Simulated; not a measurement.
Question: AlRu (CsCl type, Pm-3m) is relaxed with r²SCAN (plane waves, PAW). What lattice parameters of the conventional cell result?

Answer: a = 2.983 Å.

The r²SCAN relaxation kept the symmetry of its start. The run is not spin-polarised.

Potentials: the later of the program's two PAW sets.
